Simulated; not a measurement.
According to DFT-PBEsol with PAW potentials, SnSe in the zinc blende structure (F-43m) relaxes to a = 6.665 Å. Se has 4 nearest neighbours from 2.89 Å (tetrahedral); Sn has 4 nearest neighbours from 2.89 Å (tetrahedral). Against the elements it lies at -0.10 eV/atom, with no fitted shifts.

Electronic character: metallic (no gap). Gap from PBEsol with spin–orbit coupling: none (metallic).

The bulk modulus is 31.9 GPa. The relaxed-ion elastic constants in GPa are C11 = 29.3, C12 = 32.8, C44 = -13.1. The highest mode at Γ lies at 118 cm⁻¹.

The start of the workflow was typed in or built on a structure type; neither database checked (COD, Materials Project) lists it. It is not the phase usual at ambient conditions (space group No. 62). The cell was relaxed with PBEsol under the symmetry of its start. At this level the phase is mechanically unstable. As this level gives no gap, shear constants depend on the k-mesh and smearing (Fermi–Dirac, 0.1 eV here). As this level gives no gap, phonon frequencies hold no LO–TO term and depend on the k-mesh and smearing (Fermi–Dirac, 0.1 eV here). The references are the lowest solids computed at this level, not always the standard phases. Spin–orbit coupling is left out wherever it is not named.

Potentials: the earlier of the program's two PAW sets. The files were generated under PBE; for other functionals the program regenerates the frozen cores, and for LDA and PBEsol the local potential too.
